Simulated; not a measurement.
**TaBrF4: balancing the decomposition**

Computed with DFT PBE, scalar-relativistic, plane waves, PAW. All cells share a 420 eV cutoff and Γ-centred k meshes spaced at most about 0.3 Å⁻¹ (about 0.25 or finer for metals, 2π included). No spin polarisation.

Formation energies are uncorrected and refer to the elements' standard structures at the same level (F₂ as a molecule). The references include crystalline Br.

All energies are static (0 K, no zero-point motion). Weakly bound directions are ill-defined at this level, which has no dispersion term (TaBrF4 P4/mmm, TaBr5 C2/m, TaF5 C2/m). Spin–orbit coupling, which can matter for Ta, is left out. The reference form of Br is held partly by dispersion forces, which this level lacks.

A trial structure of TaBrF4 (reached from: KAlF4 type (P4/mmm); relaxed: space group P4/mmm (No. 123), a = 4.096 Å, c = 6.908 Å) has a formation energy of -2.311 eV/atom. At its composition the lowest mixture among the elements and 6 reference phases computed alike (others may be missing) consists of these:

```csv
phase,source,ΔE_f (eV/atom)
TaBr5 (C2/m),Materials Project,-0.949
TaF5 (C2/m),Materials Project,-3.235
```

Problem. Write the balanced decomposition and find its energy per atom, per formula unit and per mole of formula units.

Solution. Balancing Ta, Br and F gives 5 TaBrF4 → TaBr5 + 4 TaF5. The left side holds 30 atoms, and the products take 6/30 (TaBr5) and 24/30 (TaF5) of them. The mixture therefore lies at 6/30 × (-0.949) + 24/30 × (-3.235) = -2.778 eV/atom. The reaction energy is -2.778 − (-2.311) = -0.467 eV/atom. Times 6 atoms that is -2.802 eV per TaBrF4, and times 96.485 it is -270 kJ per mole of TaBrF4. Decomposition is downhill, so the trial structure is unstable against this mixture.
